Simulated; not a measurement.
CsCaH₃ (cubic perovskite, Pm-3m), PBEsol in a plane-wave PAW code: ε∞ = 3.66, cell volume 93.61 Å³. Infrared-active transverse modes:

```
ω_TO (cm⁻¹)  oscillator strength S_xx (e²/amu)
-----------  ---------------------------------
113.7                                 0.007646
463.9                                    2.107
1043.6                                   1.041
```

**Question.** Compute the static dielectric constant.

**Answer.** Each mode adds (4.921e7/V) S/ω²: 0.31, 5.15, 0.50. So ε0 = 9.62.

The workflow started from a Materials Project entry (that database holds measured and hypothetical structures alike); the Crystallography Open Database copy checked does not list it. Its standing as an ambient phase is unchecked. The PBEsol relaxation kept the symmetry of its start; phonons on a q-mesh show no instability. Spin–orbit coupling is left out wherever it is not named.

Potentials: the later of the program's two PAW sets.
